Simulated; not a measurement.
The relaxed structure here is a generated cell of Pd: the first start was made by placing the elements on the sites of a structure type, and the end was not matched to a known phase here, so it may be hypothetical. Known forms of Pd include space group No. 225.

A relaxed structure of Pd. Level of theory: PBEsol (plane waves to 420 eV, PAW, scalar-relativistic).

```xyz
2
Lattice="-2.4605 2.4605 1.3216 2.4605 -2.4605 1.3216 2.4605 2.4605 -1.3216" Properties=species:S:1:pos:R:3 pbc="T T T"
Pd     0.0000     2.4605     0.6608
Pd     0.0000     0.0000     0.0000
```

Find the space group and the Wyckoff positions (tolerance 0.01 Å).

Space group I4₁/amd, origin choice 1 (No. 141); a = b = 4.9211 Å, c = 2.6432 Å, α = β = γ = 90.00°

```json
[
 {"atom": "Pd", "site": "4a", "symmetry": "-4m2", "x": "0.0000", "y": "0.0000", "z": "0.0000"}
]
```

This is the AFLOW prototype A_tI4_141_a (A5, as in Sn).

Give the shortest distances between elements (the closest pairs, up to four, under 3.6 Å).

Pd–Pd 2.55 Å.

Volume per atom: 16.00 Å³
Density: 11.04 g/cm³
Band gap: zero (metallic)
Density of states at the Fermi level: about 1.2 states/eV/atom (0.05 eV Fermi–Dirac broadening, 20×20×20 k-mesh)

No spin polarisation in the result.

The run could not lower the symmetry of its start; a shaken copy of this end point relaxes with PBEsol to Fm-3m (No. 225), 0.40 eV/atom lower.
